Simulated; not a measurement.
Input and command of a plane-wave DFT calculation:

```yaml
crystal:
  lattice:
    - [-4.4164459958, 4.4164459958, 0.0]
    - [0.0, 4.4164459958, -4.4164459958]
    - [-4.4164459958, 0.0, -4.4164459958]
  atoms:
    - { symbol: V, position: [0.0, 0.5, 0.5], spin: 2.0 }
    - { symbol: Al, position: [0.5, 0.0, 0.0] }
    - { symbol: V, position: [0.0, 0.0, 0.5], spin: 2.0 }
    - { symbol: V, position: [0.5, 0.5, 0.0], spin: 2.0 }
    - { symbol: Al, position: [0.5, 0.0, 0.5] }
    - { symbol: Al, position: [0.0, 0.5, 0.0] }
    - { symbol: Ga, position: [0.0, 0.0, 0.0] }
    - { symbol: Ga, position: [0.5, 0.5, 0.5] }
    - { symbol: "N", position: [0.6268870034, 0.1193389898, 0.6268870034] }
    - { symbol: "N", position: [0.1268870034, 0.6193389898, 0.1268870034] }
    - { symbol: "N", position: [0.6268870034, 0.6268870034, 0.6268870034] }
    - { symbol: "N", position: [0.1268870034, 0.1268870034, 0.1268870034] }
    - { symbol: "N", position: [0.1193389898, 0.6268870034, 0.6268870034] }
    - { symbol: "N", position: [0.6193389898, 0.1268870034, 0.1268870034] }
    - { symbol: "N", position: [0.6268870034, 0.6268870034, 0.1193389898] }
    - { symbol: "N", position: [0.1268870034, 0.1268870034, 0.6193389898] }
basis:
  ecutwfc: 420
kpoints:
  mp_grid: { grid: [8, 8, 8] }
hamiltonian:
  xc: pbesol
scf:
  occupations: { method: gaussian, width: 0.1 }
output:
  forces: true
  stress: true
  eigenvalues: true
  populations: true
  write_density: true
  write_potential: true
  elf: true
  volumetric_format: npy
magnetization:
  spin_polarized: true
relax:
  adjacent_minimum: "off"
  f_tol: 0.015
  max_steps: 60
  cell: { stress_tol: 0.15 }
```

```bash
dft run input.yaml --threads 2 --pin off --max-ram 5120MiB --backend cpu --events-out ev --progress --plain --runs-dir out
```

Processor: Intel(R) Xeon(R) 6975P-C (Granite Rapids), 2 threads, on a host shared with other jobs.

**Question.** How long does it run, and how much memory does it take?

**Answer.** About 13 min on 2 threads of Intel(R) Xeon(R) 6975P-C (Granite Rapids), on a shared host, peak memory 1.9 GiB. It solves 76 bands at 95 k points (the mesh reduced by symmetry) with about 3479 plane waves (on the last cell), in 79 SCF iterations over 8 ionic steps.
